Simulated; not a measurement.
A run. Input:

Input:
```yaml
crystal:
  lattice:
    - [3.5905320442, 0.0, 0.0]
    - [-1.7952660221, 3.1094919634, 0.0]
    - [0.0, 0.0, 15.4470162654]
  atoms:
    - { symbol: Ga, position: [0.3333333333, 0.6666666667, 0.1707694963] }
    - { symbol: Ga, position: [0.6666666667, 0.3333333333, 0.6707694963] }
    - { symbol: Ga, position: [0.3333333333, 0.6666666667, 0.3292305037] }
    - { symbol: Ga, position: [0.6666666667, 0.3333333333, 0.8292305037] }
    - { symbol: S, position: [0.3333333333, 0.6666666667, 0.6003346929] }
    - { symbol: S, position: [0.6666666667, 0.3333333333, 0.1003346929] }
    - { symbol: S, position: [0.3333333333, 0.6666666667, 0.8996653071] }
    - { symbol: S, position: [0.6666666667, 0.3333333333, 0.3996653071] }
kpoints:
  mp_grid: { grid: [9, 9, 2] }
hamiltonian:
  xc: pbe
  dispersion: d3bj
  pseudopotentials: { kind: paw }
scf:
  occupations: { method: fixed }
phonons:
  method: dfpt
  response_accuracy: low
  qmesh: [3, 3, 1]
  interpolated_qmesh: [17, 17, 4]
  dielectric: true
  rigid_motions: translations
  temperatures: { t_max: 1000, t_step: 50 }
  qpath:
    path:
      - [[0.0, 0.0, 0.0], [0.5, 0.0, 0.0], [0.3333333333, 0.3333333333, 0.0], [0.0, 0.0, 0.0], [0.0, 0.0, 0.5], [0.5, 0.0, 0.5], [0.3333333333, 0.3333333333, 0.5], [0.0, 0.0, 0.5]]  # Γ-M-K-Γ-A-L-H-A
      - [[0.5, 0.0, 0.5], [0.5, 0.0, 0.0]]  # L-M
      - [[0.3333333333, 0.3333333333, 0.5], [0.3333333333, 0.3333333333, 0.0]]  # H-K
    npoints: 9
```

Output (shortened):

```
WARN phonons: the dynamical matrix that this run interpolates holds no multipole term above the dipole-dipole one, and a site of this crystal is no centre of …
zone centre: on kpoints.mp_grid the ground state, and the responses unless they are solved on pairs of k-points, stand on 50 of the mesh's 162 k-points, …
Pseudopotentials: kind: paw
Pseudopotential: Ga, paw, valence charge 13
Pseudopotential: S, paw, valence charge 6
Functional definition: PBE
Crystal: 8 atoms, lattice volume = 172.462 Å³
Basis set: ecut = 420 eV, 3345 PW (Γ), exchange–correlation on 48×48×216 points (8 copies of the dense FFT grid, shifted against one another)
Bands: 46, of which v1, the nominal top of the filled ones, is band 38 counted from 1 (37 counted from 0)
Symmetry: 24 space group operations
k-points: 50 of 162 (irreducible under 2 space group operations, time reversal used)
Initial wavefunctions: pseudopotential atomic-orbital guess
Eigensolver: davidson
Functional: x = pbe(κ = 0.804, μ = 0.2195149727645171), c = pbe(β = 0.06672455060314922)
all-band conjugate gradients solve this SCF's bands
SCF 1 converged in 9 iterations: F = -18747.658964 eV  dr2 = 1.83e-11
── the response to a field inside a basis, on 12×12×4 k-points: an SCF that follows is theirs, and a resumed run solves both again ──
Crystal: 8 atoms, lattice volume = 172.462 Å³
Bands: 39, of which v1, the nominal top of the filled ones, is band 38 counted from 1 (37 counted from 0)
k-points: 84 of 576 (irreducible under 8 space group operations)
Initial density: handed on by an earlier stage of this run
Initial wavefunctions: pseudopotential atomic-orbital guess (no wavefunctions were taken with the density)
Eigensolver: Dense (84 Hₖ)
all-band conjugate gradients don't solve this SCF's bands (scf.eigensolver.kind)
SCF 1 converged in 6 iterations: F = -18747.365851 eV  dr2 = 3.76e-9
WARN: field response: ε∞ stands inside a basis, on 12×12×4 points …
WARN: on the 17×17×4 q-mesh 1 entry of the irreducible table, 5.190e-3 modes per cell, the lowest at -4.74 cm⁻¹, stands at or below zero and is read as no …
SCF converged after 9 iterations
Free energy (F): -18747.658964 eV
Harris-Foulkes:  -18747.658964 eV  (|F-HF|=2.91e-11)
Internal energy: -18747.658964 eV  (E = F + TS)
E sigma→0 (E₀):  -18747.658964 eV
Fermi energy:    6.349951 eV
--- Per-component energies (eV) ---
  E_band       = -315.512825
  E_kinetic    = 888.784509
  E_local      = -10022.697449  (includes V_loc(G=0)·N_el)
  E_nonlocal   = 1815.225138
  E_hartree    = 4625.644488
  E_xc         = -663.745015
  E_vxc        = -580.281716  (∫ρ·V_xc dr)
  E_paw        = -10358.469364  (= ΣΔE_a)
  E_vpaw       = -1667.831675  (= ΣTr[D̂ρ^β])
  E_aug_tail   = -0.000450  (compensation charges beyond the density's cutoff)
  E_ewald      = -5030.217169
  E_disp       = -2.183652  (pairwise vdW)
  E_smearing   =  0.000000  (= −TS)
  E_closure    = 0.000000  (closes the sum)
  Σ components = -18747.658964   (vs F -18747.658964, Δ=0.00e0)
--- Band table (eV; the first three rows and the last of 50) ---
  k-point 0: bands = ["-8.6230", "-8.6198", "-8.4900", "-8.4900", "-8.4898", "-8.4898", "-8.4347", "-8.4347", "-8.4346", "-8.4346", "-8.4062", "-8.4062", "-8.4062", "-8.4062", "-8.3567", "-8.3356", "-8.2527", "-8.2527", "-8.2526", "-8.2526", "-7.8478", …
  k-point 1: bands = ["-8.6214", "-8.6214", "-8.4899", "-8.4899", "-8.4899", "-8.4899", "-8.4346", "-8.4346", "-8.4346", "-8.4346", "-8.4062", "-8.4062", "-8.4062", "-8.4062", "-8.3467", "-8.3467", "-8.2527", "-8.2527", "-8.2527", "-8.2527", "-7.7772", …
  k-point 2: bands = ["-8.6359", "-8.6301", "-8.5241", "-8.5196", "-8.5125", "-8.5001", "-8.4858", "-8.4856", "-8.4270", "-8.4269", "-8.4102", "-8.4101", "-8.4032", "-8.4031", "-8.3161", "-8.3091", "-8.2537", "-8.2536", "-8.2324", "-8.2322", "-7.6717", …
  k-point 49: bands = ["-8.7460", "-8.7460", "-8.6763", "-8.6763", "-8.5459", "-8.5459", "-8.4836", "-8.4836", "-8.4216", "-8.4216", "-8.3848", "-8.3848", "-8.3807", "-8.3807", "-8.3037", "-8.3037", "-8.2662", "-8.2662", "-8.1402", "-8.1402", "-6.3221", …
  band table: 46 of 46 bands, residual norms ≤ 1.0e-3 eV
--- Phonons (Γ-DFPT): 4 representative perturbations + reference, on 50 of 162 k-points (Σ response iterations 14) ---
  k mesh reduced under 2 symmetry operations, with k and −k counted as one. Each operation leaves every solved perturbation unchanged …
  ASR residual: 3.781e-4 → 0.000e0 eV/Å²; symmetrization residual: 1.295e-4 eV/Å²
  pairwise dispersion correction: d3bj (s6 = 1.0, s8 = 0.7875, a1 = 0.4289, a2_bohr = 4.4407), with the weights of each atom's references fixed at the …
  ASR residual per site (eV/Å²): 2.40e-4 2.40e-4 2.40e-4 2.40e-4 3.78e-4 3.78e-4 3.78e-4 3.78e-4
  Γ frequencies (cm⁻¹): 0.00 0.00 0.00 22.40 22.40 45.26 67.70 67.70 70.40 70.40 176.61 185.47 281.95 281.95 282.87 282.87 286.68 286.68 287.59 287.59 314.59 333.06 355.79 357.82
  ε∞ (high-frequency dielectric tensor):
        6.988355     0.000000     0.000000
        0.000000     6.988355     0.000000
        0.000000     0.000000     5.488948
  ε⁰ (static dielectric tensor: ions relaxed, cell fixed):
       10.224348     0.000000     0.000000
        0.000000    10.224348     0.000000
        0.000000     0.000000     6.000569
  ε⁰ − ε∞ (ionic part):
        3.235993     0.000000     0.000000
        0.000000     3.235993     0.000000
        0.000000     0.000000     0.511620
  softest optical mode at Γ: 22.40 cm⁻¹; the repairs (sum rule, projections) moved no ω² at Γ by more than (5.44 cm⁻¹)²
  Born effective charges Z* (e; rows j = field, columns β = displacement):
    site 0:
         2.26227    0.00000    0.00000
         0.00000    2.26227    0.00000
         0.00000    0.00000    0.98709
    site 1:
         2.26227    0.00000    0.00000
         0.00000    2.26227    0.00000
         0.00000    0.00000    0.98709
    site 2:
         2.26227    0.00000    0.00000
         0.00000    2.26227    0.00000
         0.00000    0.00000    0.98709
    site 3:
         2.26227    0.00000    0.00000
         0.00000    2.26227    0.00000
         0.00000    0.00000    0.98709
    site 4:
        -2.26227    0.00000    0.00000
         0.00000   -2.26227    0.00000
         0.00000    0.00000   -0.98709
    site 5:
        -2.26227    0.00000    0.00000
         0.00000   -2.26227    0.00000
         0.00000    0.00000   -0.98709
    site 6:
        -2.26227    0.00000    0.00000
         0.00000   -2.26227    0.00000
         0.00000    0.00000   -0.98709
    site 7:
        -2.26227    0.00000    0.00000
         0.00000   -2.26227    0.00000
         0.00000    0.00000   -0.98709
  Z* charge neutrality: 3.558e-2 e pre-enforcement
  solved inside a basis spanned on kpoints, on 12×12×4 k-points, its susceptibility summed on 14×14×4: ε∞ is read to err by 4.6e-2, Z* by 2.4e-2 e (field_mesh …
  optical modes at Γ without the LO–TO term, one row a degenerate level:
      ω (cm⁻¹)  modes    IR ((D/Å)²/amu)
         22.40      2             0.0000
         45.26      1             0.0000
         67.70      2             0.0000
         70.40      2             0.0000
        176.61      1             0.0000
        185.47      1             0.0000
        281.95      2             0.0000
        282.87      2             0.0000
        286.68      2            43.0106
        287.59      2             0.0000
        314.59      1             4.0942
        333.06      1             0.0000
        355.79      1             0.0000
        357.82      1             0.0000
  optical modes at Γ + LO–TO along q̂ = [1.0000, 0.0000, 0.0000]:
      ω (cm⁻¹)  modes    IR ((D/Å)²/amu)
         22.40      2             0.0000
         45.26      1             0.0000
         67.70      2             0.0000
         70.40      2             0.0000
        176.61      1             0.0000
        185.47      1             0.0000
        281.95      2             0.0000
        282.87      2             0.0000
        286.68      1            21.5053
        287.59      2             0.0000
        314.59      1             4.0942
        333.06      1             0.0000
        346.76      1            21.5053
        355.79      1             0.0000
        357.82      1             0.0000
  optical modes at Γ + LO–TO along q̂ = [0.0000, 1.0000, 0.0000]:
      ω (cm⁻¹)  modes    IR ((D/Å)²/amu)
         22.40      2             0.0000
         45.26      1             0.0000
         67.70      2             0.0000
         70.40      2             0.0000
        176.61      1             0.0000
        185.47      1             0.0000
        281.95      2             0.0000
        282.87      2             0.0000
        286.68      1            21.5053
        287.59      2             0.0000
        314.59      1             4.0942
        333.06      1             0.0000
        346.76      1            21.5053
        355.79      1             0.0000
        357.82      1             0.0000
  optical modes at Γ + LO–TO along q̂ = [0.0000, 0.0000, 1.0000]:
      ω (cm⁻¹)  modes    IR ((D/Å)²/amu)
         22.40      2             0.0000
         45.26      1             0.0000
         67.70      2             0.0000
         70.40      2             0.0000
        176.61      1             0.0000
        185.47      1             0.0000
        281.95      2             0.0000
        282.87      2             0.0000
        286.68      2            43.0106
        287.59      2             0.0000
        328.93      1             4.0942
        333.06      1             0.0000
        355.79      1             0.0000
        357.82      1             0.0000
  non-analytic LO–TO correction: the dipole-dipole term of the run's Born effective charges and high-frequency dielectric tensor (where they are solved with …
--- Phonons (arbitrary-q DFPT): 3 irreducible q on the 3×3×1 mesh ---
  q = [0.0000, 0.0000, 0.0000] (star 1, of the zone-centre solve; hermiticity 9.51e-6, symmetrization 5.45e-6):  0.00 0.00 0.00 22.40 22.40 45.26 67.70 67.70 70.40 70.40 176.61 185.47 281.95 281.95 282.87 282.87 286.68 286.68 287.59 287.59 314.59 333.06 355.79 357.82
  q = [0.0000, 0.3333, 0.0000] (star 6, 6 solved perturbations on 90 of 162 k-point pairs; hermiticity 5.01e-6, symmetrization 1.04e-7): 71.37 73.27 75.81 78.47 101.77 104.68 105.78 109.83 151.03 156.73 198.58 201.74 283.55 286.03 287.20 288.70 290.45 293.02 …
  q = [0.3333, 0.3333, 0.0000] (star 2, 4 solved perturbations in 256 linear systems a pass and spin channel, the states on 90 of 162 k-point pairs; hermiticity 1.08e-5, symmetrization 4.31e-6): 82.95 82.95 83.54 83.54 127.82 128.83 147.78 148.14 158.42 …
  sum rule: each row above includes the acoustic sum rule's correction from the zone centre's row sums; it moved no ω² by more than (1.79 cm⁻¹)²
  mesh force constants: q→R imaginary residual 1.25e-16; ASR residual 3.781e-4 → 0.000e0 eV/Å²; symmetrization residual 1.243e-14 eV/Å²
  interpolated dispersion: 85 rows × 24 modes
  density of states and harmonic sums: on the 17×17×4 q-mesh, interpolated from the force constants of a 3×3×1 supercell (with the dipole–dipole term)
  largest difference from the sums on the solved wave vectors: F 7.46e-2 eV, S 1.03e-4 and C_V 2.80e-5 eV/K
  zero-point energy: 0.320139 eV/cell   skipped modes (ω ≤ 0): 4, of them read as no rigid motion or as one in doubt …
```

Cost: roughly 19 core-minutes on shared cores.

Space group P6_3/mmc. The cell was relaxed with PBE+D3(BJ) under the symmetry of its start. Spin–orbit coupling is left out wherever it is not named.

Potentials: the later of the program's two PAW sets.

The program is a plane-wave DFT code.
